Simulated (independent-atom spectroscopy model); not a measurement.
**X-ray reflectivity of SiO₂ / Ti / Si₃N₄ / SiC**

Model calculation of the specular X-ray reflectivity by Parratt recursion with Névot-Croce roughness and Henke factors; no beam divergence or background; θ is the grazing angle of incidence, not 2θ. Photon energy 8047.8 eV; layers from the top.

```
layer  density (g/cm³)  thickness (nm)  roughness of its top (nm)
 SiO₂             2.04            30.3                       0.44
   Ti             4.34            2.91                       0.45
Si₃N₄              3.1            28.7                       0.85
  SiC             3.21       substrate                       0.71
```

```
θ (°)  log₁₀ R
 0.07     0.00
 0.09    -0.01
 0.11    -0.01
 0.13    -0.01
 0.15    -0.01
 0.17    -0.02
 0.19    -0.02
 0.21    -0.05
 0.23    -0.29
 0.25    -0.19
 0.27    -0.65
 0.29    -1.14
 0.31    -3.24
 0.33    -1.93
 0.35    -1.46
 0.37    -1.40
 0.39    -1.63
 0.41    -2.19
 0.43    -3.77
 0.45    -2.59
 0.47    -2.05
 0.49    -1.93
 0.51    -2.06
 0.53    -2.43
 0.55    -3.21
 0.57    -3.54
 0.59    -2.67
 0.61    -2.39
 0.63    -2.39
 0.65    -2.59
 0.67    -3.02
 0.69    -3.98
 0.71    -3.52
 0.73    -2.94
 0.75    -2.75
 0.77    -2.79
 0.79    -3.03
 0.81    -3.52
 0.83    -4.56
 0.85    -3.74
```

The reflectivity stays below one half from 0.27° on. Away from its ends the grid shows 6 minima deeper than 0.02 in log₁₀ R, and log₁₀ R is -3.7 at 0.85°. Above the critical angle this step would barely resolve the fastest fringes.
